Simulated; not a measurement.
CrAs:
```yaml
crystal:
  lattice:
    - [3.57959, 0.00000, 0.00000]
    - [-1.78979, 3.10001, 0.00000]
    - [0.00000, 0.00000, 5.51702]
  atoms:
    - { symbol: Cr, position: [0.00000, 0.00000, 0.00000] }
    - { symbol: Cr, position: [0.00000, 0.00000, 0.50000] }
    - { symbol: As, position: [0.33333, 0.66667, 0.25000] }
    - { symbol: As, position: [0.66667, 0.33333, 0.75000] }
```

Relaxed with PBEsol. The run started spin-polarised and ended ferromagnetic, with 4.51 μB per cell. Special points in fractions of this cell's reciprocal vectors: Γ (0.000, 0.000, 0.000); M (0.500, 0.000, 0.000); K (0.333, 0.333, 0.000); A (0.000, 0.000, 0.500); L (0.500, 0.000, 0.500); H (0.333, 0.333, 0.500).

Question: List the band energies nearest the Fermi level at these points for DFT-PBEsol with PAW potentials.

Answer: In eV from the Fermi level; about four levels below and three above (degenerate sets whole), none deeper than 8.9 eV; points with the same levels are listed once.

| k | below | above |
|---|---|---|
| Γ ↑ | -1.61 -1.61 -0.40 -0.40 | 0.98 0.98 1.43 |
| M ↑ | -0.74 -0.73 -0.46 -0.07 | 1.32 2.84 4.69 |
| K ↑ | -0.90 -0.90 -0.70 -0.70 -0.22 | 0.87 0.87 1.81 1.81 |
| A ↑ | -1.46 -1.46 -1.46 -1.46 | 0.09 0.09 3.28 3.28 3.28 3.28 |
| L ↑ | -0.84 -0.84 -0.48 -0.48 | 1.61 1.61 2.92 2.92 |
| H ↑ | -0.89 -0.89 -0.04 -0.04 | 0.06 0.06 4.10 4.10 |
| Γ ↓ | -3.07 -3.07 -1.38 -0.03 -0.03 | 0.22 0.22 0.98 0.98 |
| M ↓ | -3.31 -2.96 -1.85 -1.53 | 1.10 1.10 1.21 |
| K ↓ | -4.65 -4.65 -3.13 -3.13 -2.47 | 0.01 1.14 1.14 |
| A ↓ | -2.08 -2.08 -2.08 -2.08 | 0.68 0.68 0.68 0.68 |
| L ↓ | -2.41 -2.41 -0.01 -0.01 | 1.49 1.49 1.56 1.56 |
| H ↓ | -4.33 -4.33 -2.37 -2.37 | 0.71 0.71 0.78 0.78 |

Space group P6_3/mmc (NiAs type). The first step of the workflow began from a Materials Project structure, measured or hypothetical; the Crystallography Open Database copy checked does not list it. COD files the formula under space group No. 62, so this cell is another polymorph or a model. Its standing as an ambient phase is unchecked. Symmetry was held in the PBEsol relaxation; its stability against distortions is not shown here. Magnetic state: ferromagnetic, chosen from 5 collinear starts compared on coarse meshes (ties went to the first, and starts can fall back to one state), not a proven ground state. The program gave a warning on the electronic state, which may not be the lowest. Spin–orbit coupling is left out wherever it is not named.

Potentials: the later of the program's two PAW sets.
